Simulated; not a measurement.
A starting guess for Ge:

```yaml
crystal:
  lattice:
    - [0.00000, 2.83000, 2.83000]
    - [2.83000, 0.00000, 2.83000]
    - [2.83000, 2.83000, 0.00000]
  atoms:
    - { symbol: Ge, position: [0.50000, 0.50000, 0.50000] }
    - { symbol: Ge, position: [0.75000, 0.75000, 0.75000] }
```

Question: What pressure does DFT-LDA with PAW potentials find here?

Answer: -1.4 GPa.

Question: Cell and atoms are relaxed under the start's symmetry. What changes?

Answer: The volume shrinks by 2.0 % and the energy changes by -2 meV/atom; space group Fd-3m. Structure at the end of this first relaxation, on a coarse k-mesh:
```yaml
crystal:
  lattice:
    - [0.00000, 2.81122, 2.81122]
    - [2.81122, 0.00000, 2.81122]
    - [2.81122, 2.81122, 0.00000]
  atoms:
    - { symbol: Ge, position: [0.50000, 0.50000, 0.50000] }
    - { symbol: Ge, position: [0.75000, 0.75000, 0.75000] }
```

Symmetry was held in the LDA relaxation.

Potentials: the later of the program's two PAW sets.
